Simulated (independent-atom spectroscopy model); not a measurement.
## Angle-resolved photoemission from 0.61 nm ZrN on GaN

Simulated: angle-resolved photoelectron peak ratio of a uniform film on a substrate, with effective attenuation lengths from TPP-2M inelastic mean free paths (nominal band gaps) corrected for elastic scattering by the single-scattering albedo, Dirac-Hartree-Slater cross sections, magic-angle geometry in the dipole approximation. Angles are from the surface normal. Film ZrN (7.07 g/cm³) on GaN (6.15 g/cm³), photon energy 1486.7 eV, peaks Zr 3p3/2 (film) and Ga 2p3/2 (substrate).

Attenuation lengths: 1.64 nm for the film peak in the film, 0.668 nm for the substrate peak in the film and 0.707 nm in the substrate.

The ratio is R = R∞·[1 − exp(−d/(L_f cos θ))]/exp(−d/(L_s cos θ)), with L_f and L_s the first two lengths and R∞ = 0.5134 the ratio of the bulk signals, which holds the third.

```
emission angle (°)  film/substrate ratio
                 0                 0.396
                10                 0.407
                20                 0.442
                30                 0.513
                40                 0.649
                45                 0.762
                50                 0.931
                55                  1.20
```
